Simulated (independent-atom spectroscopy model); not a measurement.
Calculated for a thin film: kinematic factor at the mean atomic weight, Rutherford cross section in the laboratory frame with L'Ecuyer screening, area = atoms × cross section. Energy loss, isotope splitting and nuclear resonances are left out, resolution is ideal, and atoms about as light as the ion give no peak. Conditions: 1 MeV ⁴He ions, scattering angle 170°.

Q: Which composition gives this spectrum?

| energy (keV) | relative intensity |
| --- | --- |
| 566 | 1.2 |
| 763 | 9.9 |
| 916 | 100.0 |

In this model the signal per atom, relative to the largest, is 0.0363 for the peak at 566, 0.149 for the peak at 763, 1.00 for the peak at 916.

A. Ta₆Si₇Ni₁₆
B. Ta₃SiNi₂
C. Ta₂SiNi₃
D. TaSiNi

A: B. Assignments: 566 Si, 763 Ni, 916 Ta. Intensity over signal per atom gives Si 1.2/0.0363 ≈ 33, Ni 9.9/0.149 ≈ 67, Ta 100.0/1.00 ≈ 100, in the ratio 1 : 2 : 3.
